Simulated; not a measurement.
A generated cell, not matched to a known phase here, of KRb3: Fm-3m (No. 225), cF16; a = b = c = 11.3050 Å, α = β = γ = 90.00°; Rb 4a (0.000, 0.000, 0.000); Rb 8c (0.250, 0.250, 0.250); K 4b (0.500, 0.500, 0.500). Calculation: r2SCAN (plane waves to 500 eV, PAW, scalar-relativistic). Element references, the lowest calculated here: K (Immm, not the ambient form), Rb (I4/mmm, not the ambient form).

Question: Estimate the formation energy of this Fm-3m form of KRb3 from the elements that r2SCAN returns for this input.

Answer: 0.00 eV/atom.

A lower structure of this composition may exist.

Static energies, no anion corrections, no zero-point energy. Values are rounded to 0.01 eV/atom. Not shown to be the ambient phase of their composition (a lower form may be missing, and a cell relaxed within its start's symmetry can be a saddle point): KRb3 (Fm-3m). The compounds carry no spin polarisation.
